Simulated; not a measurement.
A starting guess for Ti$_{3}$Al:

```yaml
crystal:
  lattice:
    - [5.76803, 0.00000, 0.00000]
    - [-2.88402, 4.99526, 0.00000]
    - [0.00000, 0.00000, 4.64241]
  atoms:
    - { symbol: Al, position: [0.33333, 0.66667, 0.25000] }
    - { symbol: Al, position: [0.66667, 0.33333, 0.75000] }
    - { symbol: Ti, position: [0.83300, 0.66600, 0.25000] }
    - { symbol: Ti, position: [0.16700, 0.83300, 0.75000] }
    - { symbol: Ti, position: [0.33400, 0.16700, 0.25000] }
    - { symbol: Ti, position: [0.16700, 0.33400, 0.75000] }
    - { symbol: Ti, position: [0.83300, 0.16700, 0.25000] }
    - { symbol: Ti, position: [0.66600, 0.83300, 0.75000] }
```

### Question
What pressure and largest force component does LDA (plane waves, PAW) find here?

### Answer
-7.8 GPa and 0.24 eV/Å.

### Question
Cell and atoms are relaxed under the start's symmetry. What changes?

### Answer
The volume shrinks by 6.7 % and the energy changes by -32 meV/atom; space group P6_3/mmc. Structure at the end of this first relaxation, on a coarse k-mesh:
```yaml
crystal:
  lattice:
    - [5.61679, 0.00000, 0.00000]
    - [-2.80839, 4.86428, 0.00000]
    - [0.00000, 0.00000, 4.56658]
  atoms:
    - { symbol: Al, position: [0.33333, 0.66667, 0.25000] }
    - { symbol: Al, position: [0.66667, 0.33333, 0.75000] }
    - { symbol: Ti, position: [0.83036, 0.66072, 0.25000] }
    - { symbol: Ti, position: [0.16964, 0.83036, 0.75000] }
    - { symbol: Ti, position: [0.33928, 0.16964, 0.25000] }
    - { symbol: Ti, position: [0.16964, 0.33928, 0.75000] }
    - { symbol: Ti, position: [0.83036, 0.16964, 0.25000] }
    - { symbol: Ti, position: [0.66072, 0.83036, 0.75000] }
```

Symmetry was held in the LDA relaxation. The run is not spin-polarised.

Potentials: the later of the program's two PAW sets.
